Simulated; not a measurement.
**Bi2Se3: Electric field gradients**

The cell is a structure deposited in the COD, taken as it stands.

```yaml
crystal:
  lattice:
    - [2.07150, 1.19598, 9.54533]
    - [-2.07150, 1.19598, 9.54533]
    - [0.00000, -2.39196, 9.54533]
  atoms:
    - { symbol: Bi, position: [0.40080, 0.40080, 0.40080] }
    - { symbol: Bi, position: [0.59920, 0.59920, 0.59920] }
    - { symbol: Se, position: [0.00000, 0.00000, 0.00000] }
    - { symbol: Se, position: [0.21170, 0.21170, 0.21170] }
    - { symbol: Se, position: [0.78830, 0.78830, 0.78830] }
```

Atoms are numbered from 1 in the order listed; like atoms form one site, named after its first atom.

The numbers come from a DFT calculation (PBE, plane waves and PAW, scalar-relativistic, 420 eV cutoff, Γ-centred 9×9×9 k-points, Fermi–Dirac smearing 0.02 eV).

C_Q = eQV_zz/h, which is 24.18 MHz for Q = 1 b and V_zz = 10²¹ V/m²; η = (V_xx − V_yy)/V_zz. Directions are in the Cartesian axes of the cell vectors above, for the atom listed; none is given where the gradient is under 0.02 or η is above 0.95.

```
site  first atom          first shell  V_zz (10²¹ V/m²)     η  direction of V_zz (x, y, z)
  Bi           1  6 Se at 2.85–3.07 Å              0.76  0.00               0.00 0.00 1.00
 Se3           3       6 Bi at 3.07 Å              7.50  0.00               0.00 0.00 1.00
 Se4           4       3 Bi at 2.85 Å             -2.18  0.00               0.00 0.00 1.00
```

An axis of threefold or higher order runs through Bi, Se3 and Se4, so V_zz lies along it and η is zero.

The values hang on the deposited positions: relaxing the atoms moves V_zz on Se4 from -2.18 to -1.25. Spin–orbit coupling is left out, which by the program's warning shifts gradients at and beside heavy atoms such as Bi by some per cent, and by up to a factor of two. With a gap of 0.2 eV on this mesh, small gradients can still move by 0.1 × 10²¹ V/m² or more as the k-mesh gets denser.

Cost: of two timed runs behind this (inputs of 5 atoms), the shorter took 10 s of wall time and the longer 24 s, on 4 threads of Intel Xeon Platinum 8259CL (Skylake/Cascade Lake). Launch command: `dft run input.yaml --threads 4 --pin off --max-ram 10240MiB --backend cpu --events-out ev --progress --plain --runs-dir out`. The hosts were shared with other jobs. The program was a development build.
